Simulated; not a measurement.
Ba (bcc (W type)), relaxed with r²SCAN (plane waves, PAW): a = b = c = 5.0711 Å, α = β = γ = 90.00°.

K_Hill (GPa): 8.3
G_Hill (GPa): 5.8
Θ_D (K): 106

Task: The same phase is relaxed and computed with LDA in the same code. What are the cell and these values now?

Result: a = 4.7512 Å, b = 4.7512 Å, c = 4.7512 Å, α = 90.00°, β = 90.00°, γ = 90.00°.

- K_Hill (GPa) = 10.2
- G_Hill (GPa) = 6.7
- Θ_D (K) = 110

Relaxed far from the usual cell of the phase: Ba, bcc (W type) with LDA. All cells were relaxed under the symmetry of their starts (and spin orders); stability against distortions was not tested throughout. Spin–orbit coupling is left out wherever it is not named.

Potentials: the earlier of the program's two PAW sets. The files were generated under PBE; for other functionals the program regenerates the frozen cores, and for LDA and PBEsol the local potential too.

The program is a plane-wave DFT code.
